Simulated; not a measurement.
Input:

Input:
```yaml
crystal:
  lattice:
    - [5.3340573037, 0.0, 0.0]
    - [0.0, 6.4410877786, 0.0]
    - [0.0, 0.0, 4.0392643912]
  atoms:
    - { symbol: Te, position: [0.2196649557, 0.3670787269, 0.0] }
    - { symbol: Te, position: [0.7803350443, 0.6329212731, 0.0] }
    - { symbol: Te, position: [0.7196649557, 0.1329212731, 0.5] }
    - { symbol: Te, position: [0.2803350443, 0.8670787269, 0.5] }
    - { symbol: Ru, position: [0.0, 0.0, 0.0] }
    - { symbol: Ru, position: [0.5, 0.5, 0.5] }
kpoints:
  mp_grid: { grid: [5, 5, 7] }
  band_path:
    path:
      - [[0.0, 0.0, 0.0], [0.5, 0.0, 0.0], [0.5, 0.5, 0.0], [0.0, 0.5, 0.0], [0.0, 0.0, 0.0], [0.0, 0.0, 0.5], [0.5, 0.0, 0.5], [0.5, 0.5, 0.5], [0.0, 0.5, 0.5], [0.0, 0.0, 0.5]]  # Γ-X-S-Y-Γ-Z-U-R-T-Z
      - [[0.5, 0.0, 0.0], [0.5, 0.0, 0.5]]  # X-U
      - [[0.0, 0.5, 0.0], [0.0, 0.5, 0.5]]  # Y-T
      - [[0.5, 0.5, 0.0], [0.5, 0.5, 0.5]]  # S-R
      - [VBM, CBM]
    npoints: 9
hamiltonian:
  xc: r2scan
  pseudopotentials: { paw: { folder: ./paw }, kind: paw }
scf:
  n_extra_bands: 12
  convergence: { dr2_threshold: 0.0000000001 }
  occupations: { method: fixed }
checkpoint: { write: static.run }
output:
  forces: true
  stress: true
  eigenvalues: true
  cutoff_correction: 700 eV
  dos:
    e_range: [-15.0, 12.0]
    de: 0.05
    nscf_kmesh: { grid: [8, 7, 10] }
    projected: { site_lists: { cell: [Ru, Te] } }
```

Output (shortened):

```
Pseudopotential: Te, paw, valence charge 16
Pseudopotential: Ru, paw, valence charge 16
Functional definition: r2SCAN
Crystal: 6 atoms, lattice volume = 138.778 Å³
Basis set: ecut = 500 eV, 3523 PW (Γ), exchange–correlation on 160×192×120 points (64 copies of the dense FFT grid, shifted against one another)
Bands: 60, of which v1, the nominal top of the filled ones, is band 48 counted from 1 (47 counted from 0)
Symmetry: 8 space group operations
Space group: Pnnm (ITA 58), of the structure as read, at distance tolerance 5.2e-5 Å
k-points: 36 of 175
iter 1 solved again at ethr=2.54e-3 eV; its pass at ethr=3.10e-3 eV (dr2=2.44e0 eV) is discarded
SCF iter   1: F=—  HF=-39763.584329 eV  |F-HF|=—  |Δ(HF+E_count)|=         —  Δρ=5.25e-2  dr2=2.44e0  dr2_τ=1.04e-1  ethr=2.54e-3  ⟨swp⟩=1.0  Hψ=9495  notcnv=0  defer=289
preconditioner: auto → Resta (q_TF=auto, 2.566 Å⁻¹)
SCF iter   2: F=—  HF=-39763.510735 eV  |F-HF|=—  |Δ(HF+E_count)|=   7.36e-2  Δρ=2.70e-2  dr2=9.62e-1  dr2_τ=9.05e-2  ethr=2.54e-3  ⟨swp⟩=2.0  Hψ=3741  notcnv=0  defer=303
SCF iter   3: F=—  HF=-39763.480910 eV  |F-HF|=—  |Δ(HF+E_count)|=   2.98e-2  Δρ=1.68e-2  dr2=2.66e-1  dr2_τ=1.91e-2  ethr=1.00e-3  ⟨swp⟩=2.0  Hψ=2558  notcnv=0  defer=358
SCF iter   4: F=—  HF=-39763.498126 eV  |F-HF|=—  |Δ(HF+E_count)|=   1.72e-2  Δρ=2.02e-3  dr2=5.13e-3  dr2_τ=1.60e-4  ethr=2.77e-4  ⟨swp⟩=2.5  Hψ=3724  notcnv=0  defer=355
SCF iter   5: F=—  HF=-39763.501232 eV  |F-HF|=—  |Δ(HF+E_count)|=   3.11e-3  Δρ=6.34e-4  dr2=5.64e-4  dr2_τ=1.69e-5  ethr=5.34e-6  ⟨swp⟩=2.1  Hψ=2750  notcnv=0  defer=360
SCF iter   6: F=—  HF=-39763.501509 eV  |F-HF|=—  |Δ(HF+E_count)|=   2.77e-4  Δρ=1.36e-4  dr2=3.47e-5  dr2_τ=1.15e-6  ethr=5.87e-7  ⟨swp⟩=2.0  Hψ=3451  notcnv=0  defer=360
SCF iter   7: F=—  HF=-39763.501516 eV  |F-HF|=—  |Δ(HF+E_count)|=   7.44e-6  Δρ=3.25e-5  dr2=1.27e-6  dr2_τ=4.17e-8  ethr=3.61e-8  ⟨swp⟩=3.0  Hψ=3395  notcnv=0  defer=290
SCF iter   8: F=—  HF=-39763.501517 eV  |F-HF|=—  |Δ(HF+E_count)|=   2.52e-7  Δρ=7.29e-6  dr2=9.74e-8  dr2_τ=4.42e-9  ethr=1.33e-9  ⟨swp⟩=2.0  Hψ=2683  notcnv=0  defer=224
SCF iter  11: F=-39763.501517 eV  HF=-39763.501517 eV  |F-HF|=0.00e0  |Δ(HF+E_count)|=  1.09e-10  Δρ=1.54e-7  dr2=3.41e-11  dr2_τ=1.31e-12  ethr=1.00e-12  ⟨swp⟩=16.4  Hψ=12731  notcnv=0
SCF 1 converged in 11 iterations: F = -39763.501517 eV  dr2 = 3.41e-11
NSCF: frozen V_eff on 64 k-points
NSCF: frozen V_eff on 64 k-points
NSCF: frozen V_eff on 64 k-points
NSCF: frozen V_eff on 64 k-points
NSCF: frozen V_eff on 26 k-points
NSCF: frozen V_eff on 34 k-points
NSCF: frozen V_eff on 37 k-points
NSCF: frozen V_eff on 30 k-points
NSCF: frozen V_eff on 10 k-points
NSCF: frozen V_eff on 11 k-points
NSCF: frozen V_eff on 11 k-points
NSCF: frozen V_eff on 11 k-points
NSCF: frozen V_eff on 122 k-points
NSCF: frozen V_eff on 120 k-points
SCF converged after 11 iterations
Free energy (F): -39763.501517 eV
Harris-Foulkes:  -39763.501517 eV  (|F-HF|=0.00e0)
Internal energy: -39763.501517 eV  (E = F + TS)
E sigma→0 (E₀):  -39763.501517 eV
Estimated correction to a cutoff of 700 eV: -0.005444 eV
Fermi energy:    13.657663 eV
--- Per-component energies (eV) ---
  E_band       = -1236.585095
  E_kinetic    = 1614.955543
  E_local      = -9323.341754  (includes V_loc(G=0)·N_el)
  E_nonlocal   = 1095.240626
  E_hartree    = 4232.382161
  E_xc         = -781.012087
  E_vxc        = -914.784896  (∫ρ·V_xc dr)
  E_paw        = -25829.827925  (= ΣΔE_a)
  E_vpaw       = -2233.748741  (= ΣTr[D̂ρ^β])
  E_aug_tail   = 0.001296  (compensation charges beyond the density's cutoff)
  E_vtau       = 60.328280  (kinetic-family band-sum trace: ∫τ·v_τ [+ j·A + Jᵃ·Aᵃ] dr)
  E_ewald      = -10772.416965
  E_core_change = 0.517590  (= ΣΔE_core)
  E_smearing   =  0.000000  (= −TS)
  E_closure    =  0.000000  (closes the sum)
  Σ components = -39763.501517   (vs F -39763.501517, Δ=0.00e0)
  [band-id]    e_kinetic+e_local+e_nonlocal+2·e_hartree+e_vxc+e_vpaw+e_augmentation_tail+e_vtau = -1236.585325   (vs E_band -1236.585095, Δ=-2.30e-4)
--- Forces (eV/Å), atoms counted from 1 ---
  atom   1  Te     0.00018013     0.00002535     0.00000000
  atom   2  Te    -0.00018013    -0.00002535     0.00000000
  atom   3  Te     0.00018013    -0.00002535     0.00000000
  atom   4  Te    -0.00018013     0.00002535     0.00000000
  atom   5  Ru     0.00000000     0.00000000     0.00000000
  atom   6  Ru     0.00000000     0.00000000     0.00000000
  max |Σ_I F_I| component: 8.67e-19 eV/Å
--- Stress (GPa, compression-positive) ---
       -0.001213       0.000000       0.000000
        0.000000      -0.000300       0.000000
        0.000000       0.000000       0.000119
  P = ⅓ Tr σ = -0.0005 GPa (-0.005 kbar)
--- Band table (eV; the first three rows and the last of 36) ---
  k-point 0: bands = ["-60.6855", "-60.6853", "-30.0264", "-30.0236", "-29.9522", "-29.9488", "-29.9262", "-29.9255", "-24.7299", "-24.7258", "-24.6579", "-24.6523", "-24.6396", "-24.6361", "-24.6318", "-24.6312", "-24.6285", "-24.6261", "-24.6123", …
  k-point 1: bands = ["-60.6854", "-60.6853", "-30.0261", "-30.0237", "-29.9528", "-29.9497", "-29.9263", "-29.9257", "-24.7290", "-24.7255", "-24.6578", "-24.6527", "-24.6406", "-24.6346", "-24.6321", "-24.6311", "-24.6297", "-24.6268", "-24.6115", …
  k-point 2: bands = ["-60.6853", "-60.6852", "-30.0256", "-30.0239", "-29.9539", "-29.9518", "-29.9265", "-29.9261", "-24.7271", "-24.7249", "-24.6576", "-24.6539", "-24.6412", "-24.6333", "-24.6323", "-24.6323", "-24.6305", "-24.6285", "-24.6095", …
  k-point 35: bands = ["-60.6852", "-60.6852", "-30.0247", "-30.0246", "-29.9542", "-29.9541", "-29.9266", "-29.9266", "-24.7249", "-24.7248", "-24.6596", "-24.6595", "-24.6359", "-24.6351", "-24.6322", "-24.6312", "-24.6287", "-24.6281", "-24.6096", …
```

Cost: very roughly 7 core-minutes on shared cores.

The first step of the workflow began from a Materials Project structure, measured or hypothetical; the Crystallography Open Database files this formula in space group No. 58, but the cells were not matched. Its standing as an ambient phase is unchecked. Symmetry was held in the r²SCAN relaxation; its stability against distortions is not shown here. The run is not spin-polarised. Scalar-relativistic: spin–orbit coupling is off unless named, which matters more the heavier the elements.

Potentials: the earlier of the program's two PAW sets. The files were generated under PBE; for other functionals the program regenerates the frozen cores, and for LDA and PBEsol the local potential too.

The program is a plane-wave DFT code.
